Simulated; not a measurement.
# CmZn in the CsCl-type structure

Method: PBE, scalar-relativistic; collinear spin; PAW, 420 eV, 10×10×10 k-mesh, Gaussian smearing of 0.05 eV; PAW files: the program's generated set soft_2.

```yaml
crystal:
  lattice:
    - [3.59680, 0.00000, 0.00000]
    - [0.00000, 3.59680, 0.00000]
    - [0.00000, 0.00000, 3.59680]
  atoms:
    - { symbol: Cm, position: [0.00000, 0.00000, 0.00000] }
    - { symbol: Zn, position: [0.50000, 0.50000, 0.50000] }
```

The structure was built from a prototype; whether the compound forms in it isn't claimed.

Magnetic state: ferromagnetic, site spin moments Cm 6.82 μB.

Cell and atoms are those of this level's equilibrium.

Path: Γ–X–M–Γ–R–X | R–M, with Γ = (0.000, 0.000, 0.000), X = (0.000, 0.500, 0.000), M = (0.500, 0.500, 0.000), R = (0.500, 0.500, 0.500) in reciprocal vectors of the calculation's cell.

Task: Is it a metal or an insulator, and if it has a gap, where are the band edges on this path?

Result: A metal: bands cross the Fermi level.

Bands as a text map, energy in eV from the Fermi level (dashes), each leg drawn with the same width, + spin up, o spin down, # both:
```
  2.79 |   +      o  + +  o    o        +      #     
  2.57 |     o      +   #o+      +              +    
  2.36 |         o o     +       o o o +  o   o      
  2.14 |    + o o o+o  o   +    #   o    #  oo   o   
  1.93 |       ooooo o            +   +   oo         
  1.71 |     +   o+ oooo                  o        oo
  1.50 |        o+      o      +         o+    ++ o  
  1.29 |     o###ooooooo+#+     ooo    o# o#     o oo
  1.07 |oooooooo##oooooooooooooo  ooooooooooooooooooo
  0.86 |oooooooooo####o#ooooooooo#o#oooooo#oooooooooo
  0.64 |ooooo     o####ooooooooo+    + oo     +   oo#
  0.43 |  o  ooooo+    ++ o    o       o +oo     # + 
  0.21 |         +o      # o    ooo +    o  ++  o    
  0.00 |---o----+--oooooo-------#-----o---+-------+oo
 -0.21 |     +++          +    +           +   o  #  
 -0.43 |   ++        o    o+     o      #            
 -0.64 |+++           +o   ++++  + o             # ++
 -0.86 |   +o             +          o o      o      
 -1.07 |            o+   o        o    +        o    
 -1.29 |    +          +o             oo        +    
 -1.50 |                 +        +   o+     o o     
 -1.71 |     o     o+   +          ooo+ o   o o+     
 -1.93 |     +                      o       oo       
 -2.14 |                           + +  +    o+      
 -2.36 |           +                +       ++       
 -2.57 |      #   o                + #   #    +      
 -2.79 |++++++++++++++++++++++++  +#++++++++++#++++++
 -3.00 |+++++++++#+++++++++++++++++++++++++++++++++++
        Γ      X      M      Γ      R      XR       M
```

Without a U the 5f levels of Cm lie too near the Fermi level, so their share of the states there, and what hangs on it, is overstated. Spin–orbit coupling, which matters for such heavy elements, is left out. The run wasn't fully tested for a lower electronic state. Site moments are of spin, integrated over atomic spheres. The moments were started parallel, and the real magnetic order may be another.

A run of the calculation behind this (2 atoms in its input, 2 SCF iterations) needed 10 s of wall time on 2 threads (processor not recorded). The program was a development build.
